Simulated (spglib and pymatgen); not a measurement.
**CaF$_{2}$ structure problem**

Space group Pnma (No. 62); a = 5.929 Å, b = 3.564 Å, c = 6.992 Å, α = 90.00°, β = 90.00°, γ = 90.00°

| atom | site | symmetry | x | y | z |
|---|---|---|---|---|---|
| Ca | 4c | .m. | 0.2491 | 0.2500 | 0.8881 |
| F | 4c | .m. | 0.4786 | 0.2500 | 0.1657 |
| F | 4c | .m. | 0.1435 | 0.7500 | 0.0735 |

Q: Treat the ions as point charges Ca +2, F -1: what are the Madelung potentials and the lattice sum per formula unit?

A: Ewald energy -30.51 eV per CaF2 (-2944 kJ/mol). Potentials: Ca (4c) -19.98 V, F (4c at 0.479, 0.250, 0.166) 10.10 V, F (4c at 0.143, 0.750, 0.074) 10.95 V (zero of potential: the cell average). This is the point-charge term alone, without repulsion, polarisation or covalency.

Structure: Materials Project mp-10464, relaxed with DFT. Worked out with spglib and pymatgen to 0.01 Å.
